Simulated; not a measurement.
**PaSi2 (AlB2-type structure)**

The computed numbers are results of PBE, scalar-relativistic (collinear spin) in a plane-wave PAW code at 420 eV, 10×10×10 k-mesh, Gaussian smearing of 0.05 eV; PAW files: the program's generated set soft_2.

```yaml
crystal:
  lattice:
    - [4.05020, 0.00000, 0.00000]
    - [-2.02510, 3.50758, 0.00000]
    - [0.00000, 0.00000, 3.92805]
  atoms:
    - { symbol: Pa, position: [0.00000, 0.00000, 0.00000] }
    - { symbol: Si, position: [0.33333, 0.66667, 0.50000] }
    - { symbol: Si, position: [0.66667, 0.33333, 0.50000] }
```

The start was a prototype's sites filled with these elements, not a measured cell.

Magnetic state: non-magnetic, site spin moments none.

The cell above was scaled in volume, and shape and atoms were relaxed at each volume within its symmetry. Energies are counted from the cell above.

The cell is relaxed to zero pressure at this level.

```json
{"V (Å³/atom)": "17.578", "ΔE (meV/atom)": "26.15", "P from the stress (GPa)": "8.62"}
{"V (Å³/atom)": "17.857", "ΔE (meV/atom)": "13.43", "P from the stress (GPa)": "6.00"}
{"V (Å³/atom)": "18.229", "ΔE (meV/atom)": "3.22", "P from the stress (GPa)": "2.83"}
{"V (Å³/atom)": "18.601", "ΔE (meV/atom)": "0.00", "P from the stress (GPa)": "0.00"}
{"V (Å³/atom)": "18.973", "ΔE (meV/atom)": "2.94", "P from the stress (GPa)": "-2.52"}
{"V (Å³/atom)": "19.345", "ΔE (meV/atom)": "11.47", "P from the stress (GPa)": "-4.79"}
{"V (Å³/atom)": "19.903", "ΔE (meV/atom)": "33.46", "P from the stress (GPa)": "-7.75"}
{"V (Å³/atom)": "20.461", "ΔE (meV/atom)": "64.92", "P from the stress (GPa)": "-10.20"}
```

Task: Do the energies and the pressures agree? Compare −ΔE/ΔV between neighbouring points (1 meV/Å³ = 0.1602 GPa) with the mean of their pressures.

Result: 
```csv
interval (Å³/atom),−ΔE/ΔV (GPa),mean P (GPa)
17.58 to 17.86,7.3,7.3
17.86 to 18.23,4.4,4.4
18.23 to 18.60,1.4,1.4
18.60 to 18.97,-1.3,-1.3
18.97 to 19.35,-3.7,-3.7
19.35 to 19.90,-6.3,-6.3
19.90 to 20.46,-9.0,-9.0
```
They differ by 0.06 GPa at most.

Task: What do the two routes give for V0, B0 and B0′?

Result: A third-order Birch–Murnaghan fit of the energies: V0 = 18.60 Å³/atom, B0 = 134 GPa, B0′ = 4.6. A polynomial of P in ln V, with B = −dP/d ln V at P = 0: V0 = 18.60 Å³/atom, B0 = 134 GPa, B0′ = 4.6.

B0·V0 = 133.7 GPa × 18.60 Å³ = 15.53 eV/atom sets the scale: near the minimum ΔE ≈ ½ B0 V0 x², with x = V/V0 − 1, and a pressure of 1.3 GPa squeezes the volume by about 1 %. At the ends of the curve: x = −5.5 % predicts 23.6 meV/atom and the run gives 26.1; x = +10.0 % predicts 77.5 meV/atom and the run gives 64.9. Compression costs more and expansion less than the parabola says, since the crystal stiffens as it shrinks; B0′ measures that.

Spin–orbit coupling, which matters for such heavy elements, is left out. The run wasn't fully tested for a lower electronic state. The run is a metal.

Cost: 8 of the runs behind this (inputs of 3 atoms) took 5.1 to 12 s of wall time each (median 6.5 s), on 2 threads (processor not recorded). Launch command: `dft run input.yaml --threads 2 --pin off --max-ram 3072MiB --backend cpu --events-out ev --progress --plain --runs-dir out`. The program was a development build.
